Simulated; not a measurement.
ZrCl$_{4}$:
```xyz
10
Lattice="6.3651 0.0000 0.0000 0.0000 7.4773 0.0000 -2.0330 0.0000 5.9393" Properties=species:S:1:pos:R:3 pbc="T T T"
Zr    -1.5248     6.2087     4.4545
Zr    -0.5083     1.2686     1.4848
Cl     4.6992     2.7398     0.1128
Cl    -0.3671     4.7376     5.8265
Cl     0.6494     2.7398     2.8569
Cl     3.6827     4.7376     3.0824
Cl     0.4290     6.6833     2.9662
Cl     3.9031     0.7940     2.9731
Cl     4.9196     6.6833     0.0034
Cl    -0.5876     0.7940     5.9359
```

Cartesian axes are those of the cell as given.

Q: Give the high-frequency dielectric tensor and the Born effective charge tensors of the independent atoms from DFPT, the unnamed program at the r²SCAN+D4 level (PAW).

A: 
ε∞:
```
 2.96   0.00  -0.03
 0.00   3.12   0.00
-0.03   0.00   3.36
```
Z* of atom 1 (Zr), rows: field, columns: displacement, in e:
```
 3.32   0.00  -0.21
 0.00   3.94   0.00
-0.20   0.00   4.80
```
Z* of atom 3 (Cl), rows: field, columns: displacement, in e:
```
-0.68   0.47  -0.39
 0.54  -1.07   0.64
-0.44   0.58  -0.98
```
Z* of atom 7 (Cl), rows: field, columns: displacement, in e:
```
-0.98  -0.09   0.49
-0.09  -0.90   0.61
 0.54   0.74  -1.42
```

Static charges for comparison (Bader): Zr1 +2.41, Cl3 -0.55, Cl7 -0.65 e. Born charges measure polarisation by displacement and can exceed these by far.

Space group P2/c. The workflow started from a Materials Project entry (that database holds measured and hypothetical structures alike); the Crystallography Open Database files this formula in space group No. 13, but the cells were not matched. Whether it is the stable phase at ambient conditions was not checked. Symmetry was held in the r²SCAN+D4 relaxation; whether a distortion lowers the energy is not shown. The run is not spin-polarised. Scalar-relativistic: spin–orbit coupling is off unless named, which matters more the heavier the elements.

Potentials: the earlier of the program's two PAW sets. The files were generated under PBE; for other functionals the program regenerates the frozen cores, and for LDA and PBEsol the local potential too.
